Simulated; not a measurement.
**Ta: one structure**

Space group Fd-3m, origin choice 1 (No. 227); a = b = c = 6.0550 Å, α = β = γ = 90.00°

```json
[
 {"atom": "Ta", "site": "8a", "symmetry": "-43m", "x": "0.0000", "y": "0.0000", "z": "0.0000"}
]
```

**Question.** Which reflections appear in the electron diffraction pattern down [010]?

**Answer.** one of each Friedel pair, out to 0.93 1/Å (kinematic intensities, thin crystal, no double diffraction; above 0.5 % of the strongest):

| hkl | g (1/Å) | d (Å) | I (%) |
|---|---|---|---|
| 202 | 0.467 | 2.141 | 100 |
| 2 0 -2 | 0.467 | 2.141 | 100 |
| 400 | 0.661 | 1.514 | 54 |
| 004 | 0.661 | 1.514 | 54 |
| 404 | 0.934 | 1.070 | 27 |
| 4 0 -4 | 0.934 | 1.070 | 27 |

Relaxed structure: r2SCAN, not spin-polarised, no dispersion term. The cell is a decorated prototype, which may or may not be a known phase. (spglib and pymatgen; tolerance 0.01 Å.)
